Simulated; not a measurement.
# YbZn: relaxed-ion elastic tensor

The calculation used DFT PBE, scalar-relativistic, plane waves, PAW. Cutoff 420 eV, 12×12×12 k-points (Γ-centred), Gaussian smearing of 0.10 eV. No spin polarisation.

The cell, relaxed at this level:
```xyz
2
Lattice="3.5882 0.0000 0.0000 0.0000 3.5882 0.0000 0.0000 0.0000 3.5882" Properties=species:S:1:pos:R:3 pbc="T T T"
Yb    1.7941    1.7941    1.7941
Zn    0.0000    0.0000    0.0000
```

The cell has the caesium chloride type, in a space group that the part of the Crystallography Open Database at hand lists for this formula; it was reached from a generator's guess. In a metal, frequencies and elastic constants depend on the k mesh and the smearing, soft modes and shear constants most. 

Question: Give the relaxed-ion elastic constants (GPa, Voigt order xx yy zz yz xz xy, on the Cartesian axes of the cell above).

Answer:
C11 = 60.7, C12 = 33.2, C13 = 33.2, C22 = 60.7, C23 = 33.2, C33 = 60.7, C44 = 38.4, C55 = 38.4, C66 = 38.4 GPa; the others vanish.

Question: Is the crystal stable against homogeneous strain?

Answer: Yes: the least eigenvalue of the tensor is 27.5 GPa.

Question: And the moduli of a polycrystal (Hill averages)?

Answer: B = 42 GPa, G = 25 GPa, E = 64 GPa, ν = 0.25.

Cost: the PBE elastic-constant run behind this (2 atoms in its input) took 2 min (wall time) on one thread of Intel Xeon at 2.7 GHz, with a peak memory of 0.58 GiB. Command: `dft run input.yaml --threads 1 --pin off --max-ram 2560MiB --backend cpu --events-out ev --progress --plain --runs-dir out`. The host was shared with other jobs. The program was a development build.
